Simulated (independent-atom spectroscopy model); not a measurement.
**X-ray reflectivity of Sc / CeO₂ / SiC / SrTiO₃**

Simulated: specular X-ray reflectivity by Parratt recursion with Névot-Croce roughness and Henke factors; no beam divergence or background; θ is the grazing angle of incidence, not 2θ. Photon energy 6930.3 eV; layers from the top.

```csv
layer,density (g/cm³),thickness (nm),roughness of its top (nm)
Sc,2.89,1.92,0.64
CeO₂,6.24,4.7,0.64
SiC,3.14,2.68,0.21
SrTiO₃,5.12,substrate,0.11
```

| θ (°) | log₁₀ R |
| --- | --- |
| 0.1 | -0.04 |
| 0.15 | -0.06 |
| 0.2 | -0.08 |
| 0.25 | -0.12 |
| 0.3 | -0.18 |
| 0.35 | -0.38 |
| 0.4 | -1.24 |
| 0.45 | -1.32 |
| 0.5 | -1.36 |
| 0.55 | -1.43 |
| 0.6 | -1.55 |
| 0.65 | -1.71 |
| 0.7 | -1.90 |
| 0.75 | -2.14 |
| 0.8 | -2.43 |
| 0.85 | -2.79 |
| 0.9 | -3.26 |
| 0.95 | -3.82 |
| 1 | -3.98 |
| 1.05 | -3.72 |
| 1.1 | -3.55 |
| 1.15 | -3.49 |
| 1.2 | -3.51 |
| 1.25 | -3.59 |
| 1.3 | -3.72 |
| 1.35 | -3.90 |
| 1.4 | -4.12 |
| 1.45 | -4.35 |
| 1.5 | -4.54 |
| 1.55 | -4.67 |
| 1.6 | -4.73 |
| 1.65 | -4.79 |
| 1.7 | -4.87 |
| 1.75 | -4.99 |
| 1.8 | -5.12 |
| 1.85 | -5.20 |
| 1.9 | -5.18 |
| 1.95 | -5.08 |
| 2 | -4.98 |
| 2.05 | -4.92 |

The reflectivity stays below one half from 0.35° on. Away from its ends the grid shows 2 minima deeper than 0.02 in log₁₀ R, and log₁₀ R is -4.9 at 2.05°.
